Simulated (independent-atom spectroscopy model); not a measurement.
# X-ray reflectivity of CdTe / Rh / ZnSe / GaN

Model calculation of the specular X-ray reflectivity by Parratt recursion with Névot-Croce roughness and Henke factors; no beam divergence or background; θ is the grazing angle of incidence, not 2θ. Photon energy 8047.8 eV; layers from the top.

```tsv
layer	density (g/cm³)	thickness (nm)	roughness of its top (nm)
CdTe	5.65	1.8	0.5
Rh	12.35	12.3	0.6
ZnSe	5.11	25	0.87
GaN	6.15	substrate	0.68
```

```csv
θ (°),log₁₀ R
0.08,-0.02
0.11,-0.02
0.14,-0.03
0.17,-0.03
0.2,-0.04
0.23,-0.05
0.26,-0.06
0.29,-0.07
0.32,-0.08
0.35,-0.10
0.38,-0.12
0.41,-0.15
0.44,-0.21
0.47,-0.31
0.5,-0.47
0.53,-0.80
0.56,-1.44
0.59,-1.89
0.62,-1.74
0.65,-1.57
0.68,-1.51
0.71,-1.66
0.74,-1.96
0.77,-2.30
0.8,-2.75
0.83,-3.98
0.86,-3.17
0.89,-2.79
0.92,-2.78
0.95,-2.80
0.98,-2.80
1.01,-2.93
1.04,-3.26
1.07,-3.79
1.1,-4.30
1.13,-4.60
1.16,-4.41
1.19,-4.17
1.22,-4.19
1.25,-4.41
1.28,-4.56
1.31,-4.40
1.34,-4.19
1.37,-4.12
1.4,-4.21
1.43,-4.36
1.46,-4.38
1.49,-4.42
1.52,-4.74
1.55,-5.36
1.58,-5.03
1.61,-4.80
1.64,-4.75
1.67,-4.56
1.7,-4.40
1.73,-4.41
1.76,-4.53
1.79,-4.60
1.82,-4.63
1.85,-4.77
```

The reflectivity stays below one half from 0.47° on. Away from its ends the grid shows 5 minima deeper than 0.02 in log₁₀ R, and log₁₀ R is -4.8 at 1.85°. Above the critical angle this step would barely resolve the fastest fringes.
